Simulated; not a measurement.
Input:

AlSiCN:
Space group P3m1 (No. 156); a = b = 3.0940 Å, c = 5.0268 Å, α = β = 90.00°, γ = 120.00°

| atom | site | symmetry | x | y | z |
|---|---|---|---|---|---|
| Al | 1b | 3m. | 0.3333 | 0.6667 | 0.5072 |
| Si | 1c | 3m. | 0.6667 | 0.3333 | 0.9973 |
| C | 1b | 3m. | 0.3333 | 0.6667 | 0.1085 |
| N | 1c | 3m. | 0.6667 | 0.3333 | 0.6370 |

This is the PBEsol-relaxed structure.

Problem. All from the unnamed program at the PBEsol level (PAW), unless another level is named. Give the static dielectric constant ε0 (ions relaxed, cell fixed).

Solution. 9.53 (xx = yy), 11.1 (zz).

Problem. What about the Born charges (a third of the trace)?

Solution. Al +2.67, Si +2.81, C -2.73, N -2.75 e.

Problem. Predict the electronic dielectric constant ε∞ (DFPT).

Solution. 5.82 (xx = yy), 5.86 (zz).

Problem. Next, the largest static χ(2) component?

Solution. 9.7 pm/V.

The workflow started from a Materials Project entry (that database holds measured and hypothetical structures alike); the Crystallography Open Database copy checked does not list it. Its standing as an ambient phase is unchecked. The cell was relaxed with PBEsol under the symmetry of its start; phonons on a q-mesh show no instability.

Potentials: the later of the program's two PAW sets.
